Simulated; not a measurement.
RbBr (rock salt, Fm-3m) at seven volumes, PBE in a plane-wave PAW code, scaled uniformly. One row is withheld.

```
V (Å³/atom)  P (GPa)  gap on the k-mesh (eV)
-----------  -------  ----------------------
39.316          1.41                    4.43
40.612          0.85                    4.34
41.908          0.39                    4.26
43.204          0.00                    4.19
44.500         -0.33                    4.12
45.796             ?                       ?
47.092         -0.83                    4.00
```

Fit the shown pressures and predict the withheld one.

P = (3/2)B₀(x^(7/2) − x^(5/2))[1 + (3/4)(B′ − 4)(x − 1)] with x = (V₀/V)^(2/3). Least squares on the six rows gives V₀ = 43.198 Å³/atom, B₀ = 11.9 GPa, B′ = 4.89. At V = 45.796, x = 0.9618 and P = -0.60 GPa. The run itself gave -0.60 GPa.

Do the same for the gap.

A parabola in y = ln(V/V₀) gives E_g = 4.19 + (-2.4)y + (2)y² eV; at y = 0.0584 that is 4.06 eV. The run gave 4.06 eV.

The cell was relaxed with PBE under the symmetry of its start. Scalar-relativistic: spin–orbit coupling is off unless named, which matters more the heavier the elements.

Potentials: the later of the program's two PAW sets.
